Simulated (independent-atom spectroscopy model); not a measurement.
Calculated: specular X-ray reflectivity by Parratt recursion with Névot-Croce roughness and Henke factors; no beam divergence or background; θ is the grazing angle of incidence, not 2θ. Photon energy 8047.8 eV (λ = 1.5406 Å).

Question: A film of HfO₂ lies on Si (density 2.33 g/cm³, roughness 0.51 nm). What thickness, density and surface roughness give this curve?

(θ (°), log₁₀ R): (0.100, -0.02), (0.150, -0.02), (0.200, -0.04), (0.250, -0.10), (0.300, -0.18), (0.350, -0.28), (0.400, -0.42), (0.450, -0.61), (0.500, -0.85), (0.550, -1.16), (0.600, -1.55), (0.650, -2.07), (0.700, -2.73), (0.750, -2.90), (0.800, -2.57), (0.850, -2.38), (0.900, -2.32), (0.950, -2.34), (1.000, -2.42), (1.050, -2.56), (1.100, -2.77), (1.150, -3.04), (1.200, -3.40), (1.250, -3.79), (1.300, -3.90), (1.350, -3.70), (1.400, -3.51), (1.450, -3.41), (1.500, -3.38), (1.550, -3.40), (1.600, -3.48), (1.650, -3.61), (1.700, -3.79), (1.750, -4.02), (1.800, -4.27), (1.850, -4.47), (1.900, -4.49), (1.950, -4.39), (2.000, -4.28), (2.050, -4.21), (2.100, -4.20), (2.150, -4.23), (2.200, -4.30), (2.250, -4.41), (2.300, -4.55), (2.350, -4.72), (2.400, -4.88), (2.450, -4.99), (2.500, -5.02), (2.550, -4.98), (2.600, -4.94), (2.650, -4.91), (2.700, -4.91), (2.750, -4.95), (2.800, -5.01), (2.850, -5.10), (2.900, -5.20), (2.950, -5.32), (3.000, -5.42), (3.050, -5.49)

Answer: The curve was made with thickness 7.26 nm, density 9.5 g/cm³ and roughness 0.28 nm. In a fit the fringe spacing fixes the thickness, the fringe contrast, and the critical angle where the film's is the higher one, the density, and the decay at high angle the roughness. Three successive clear minima on this grid, from 1.3° to 2.5°, give λ/(2Δsin θ) ≈ 7.4 nm without a refraction correction.
